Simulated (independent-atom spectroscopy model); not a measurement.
Simulated characterisation of Ga₂FeSe₄

Density 4.855 g/cm³ (from a DFT-relaxed cell); formula mass 511 g/mol; mass fractions Ga 27.3 %, Fe 10.9 %, Se 61.8 %.

**Core-loss edges.** Calculated core-loss signals from Born partial cross sections, each subshell integrated from its own tabulated edge; fine structure, white lines and giant resonances are missing. Listed are K, p, d and f edges from 35 to 3200 eV; where a pair is split by more than 0.35 of the window only the lower edge is given, and overlap of windows is ignored.

Conditions: 80 keV beam, collection semi-angle 50 mrad, window 50 eV.

```tsv
edge (eV)	assignment	relative intensity	cross section (b)
53	Fe M2,3	10.6	51100
55	Se M4,5	100.0	120000
100	Ga M2,3	7.8	18700
161	Se M2,3	8.6	10400
707	Fe L2,3	0.63	3020
1116	Ga L3	0.28	671
1434	Se L3	0.31	367
```

**Photoelectron survey.** Simulated survey. Each area is atoms × Dirac-Hartree-Slater cross section × dipole angular factor (unpolarised light) × TPP-2M mean free path, with flat transmission and tabulated elemental binding energies, so there are no chemical shifts. The TPP-2M gap parameter is set to 0, which shortens the paths if the solid is an insulator. At this photon energy non-dipole terms are ignored and TPP-2M is extrapolated. Listed are full shells bound by more than 14 eV, with kinetic energy above 150 eV and area above 1 % of the strongest (a doublet is listed only if both partners pass the cuts on binding and kinetic energy, and then whole if its stronger partner passes 1 %); Auger lines and the 2s levels of N, O and F are left out, and shallow levels are bands in real solids.

Conditions: photon energy 2984.3 eV, 60° between source and analyser.

```
binding energy (eV)  assignment  relative intensity
               18.7       Ga 3d                 1.5
               52.7       Fe 3p                 2.2
               54.6    Se 3d5/2                 4.0
               55.5    Se 3d3/2                 2.7
               91.3       Fe 3s                 1.6
              100.0    Ga 3p3/2                 6.2
              103.5    Ga 3p1/2                 3.3
              159.5       Ga 3s                 5.2
              160.7    Se 3p3/2                18.9
              166.5    Se 3p1/2                10.0
              229.6       Se 3s                13.5
              706.8    Fe 2p3/2                10.1
              719.9    Fe 2p1/2                 5.3
              844.6       Fe 2s                 8.7
             1116.4    Ga 2p3/2                39.0
             1143.2    Ga 2p1/2                20.4
             1299.0       Ga 2s                21.8
             1433.9    Se 2p3/2               100.0
             1474.3    Se 2p1/2                51.9
             1652.0       Se 2s                43.9
```

**Photon attenuation.** Computed as the mass-weighted sum of elemental attenuation coefficients from the Elam tables.

| hν (keV) | μ/ρ (cm²/g) | half-value layer (mm) | photo (%) | coherent (%) | incoherent (%) |
| --- | --- | --- | --- | --- | --- |
| 5 | 256.1 | 0.00558 | 98.8 | 1.2 | 0.0 |
| 8.048 | 99.13 | 0.0144 | 97.8 | 2.1 | 0.1 |
| 17.48 | 62.27 | 0.0229 | 98.5 | 1.3 | 0.2 |
| 27.1 | 18.88 | 0.0756 | 97.0 | 2.4 | 0.6 |
| 28 | 17.25 | 0.0828 | 96.9 | 2.5 | 0.7 |
| 40 | 6.397 | 0.223 | 94.3 | 3.8 | 1.9 |
| 50 | 3.441 | 0.415 | 91.5 | 4.9 | 3.6 |
| 122.1 | 0.3706 | 3.85 | 58.9 | 9.6 | 31.5 |
| 200 | 0.1678 | 8.51 | 29.5 | 8.4 | 62.1 |
| 493 | 0.08254 | 17.3 | 4.7 | 3.0 | 92.3 |

**X-ray fluorescence.** Calculated with the Sherman equation for a thick sample under monochromatic light: primary fluorescence only, ideal detector. Only a fixed set of main lines is modelled (Kα, Kβ; from Sc Lℓ, Lη, Lα, Lβ1-4,6,15, Lγ1-3; from Gd Mα and Mβ, which are rough), and Siegbahn partners within 80 eV are merged at their weighted mean. Lines under 1 keV or 0.3 % are left out.

Conditions: 15 keV photons, incidence 90°, take-off 30° from the surface.

| energy (keV) | assignment | relative intensity | depth (μm) |
| --- | --- | --- | --- |
| 6.400 | Fe Kα1,2 | 4.4 | 5.8 |
| 7.058 | Fe Kβ1,3 | 0.71 | 7.0 |
| 9.243 | Ga Kα1,2 | 36.2 | 9.0 |
| 10.263 | Ga Kβ1,3 | 6.0 | 10 |
| 11.208 | Se Kα1,2 | 100.0 | 7.9 |
| 12.494 | Se Kβ1,3 | 17.8 | 9.4 |
| 12.652 | Se Kβ2 | 1.0 | 9.6 |

The depth is the 1/e sampling depth of each line in this geometry.
